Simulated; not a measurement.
LaScHO2:
Space group P4/mmm (No. 123); a = 4.136 Å, b = 4.136 Å, c = 3.745 Å, α = 90.00°, β = 90.00°, γ = 90.00°

```json
[
 {"atom": "La", "site": "1d", "symmetry": "4/mmm", "x": "0.5000", "y": "0.5000", "z": "0.5000"},
 {"atom": "Sc", "site": "1a", "symmetry": "4/mmm", "x": "0.0000", "y": "0.0000", "z": "0.0000"},
 {"atom": "O", "site": "2f", "symmetry": "mmm.", "x": "0.0000", "y": "0.5000", "z": "0.0000"},
 {"atom": "H", "site": "1b", "symmetry": "4/mmm", "x": "0.0000", "y": "0.0000", "z": "0.5000"}
]
```

Relaxed at zero pressure with DFT-r²SCAN with PAW potentials.

Question: The volume is raised by 3 % and shape and atoms relax at that volume. What pressure results, and how do the axes share the change?

Answer: -3.6 GPa; a 0.7 %, b 0.7 %, c 1.5 %; the energy rises by 4 meV/atom.

Question: Give the new structure.

Answer: 
Space group P4/mmm (No. 123); a = 4.167 Å, b = 4.167 Å, c = 3.802 Å, α = 90.00°, β = 90.00°, γ = 90.00°

```csv
atom,site,symmetry,x,y,z
La,1d,4/mmm,0.5000,0.5000,0.5000
Sc,1a,4/mmm,0.0000,0.0000,0.0000
O,2f,mmm.,0.0000,0.5000,0.0000
H,1b,4/mmm,0.0000,0.0000,0.5000
```

The phase is kept; no other phase was compared at this pressure.

The start of the workflow was typed in or built on a structure type; neither database checked (COD, Materials Project) lists it. Its standing as an ambient phase is unchecked. The r²SCAN relaxation kept the symmetry of its start; whether a distortion lowers the energy is not shown. The run is not spin-polarised. Scalar-relativistic: spin–orbit coupling is off unless named, which matters more the heavier the elements.

Potentials: the earlier of the program's two PAW sets. The files were generated under PBE; for other functionals the program regenerates the frozen cores, and for LDA and PBEsol the local potential too.
